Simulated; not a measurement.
Question: Hg (bcc (W type), Im-3m) is relaxed with the unnamed program at the LDA level (PAW). What lattice parameters of the conventional cell result?

Answer: a = 3.562 Å.

These are the values of the symmetrised cell.

The workflow started from a Materials Project entry (that database holds measured and hypothetical structures alike); the Crystallography Open Database copy checked does not list it. It is not the usual solid phase (space group No. 166). The LDA relaxation kept the symmetry of its start; whether a distortion lowers the energy is not shown. The substance is a gas or liquid at ambient conditions. Spin–orbit coupling is left out wherever it is not named.

Potentials: the later of the program's two PAW sets.
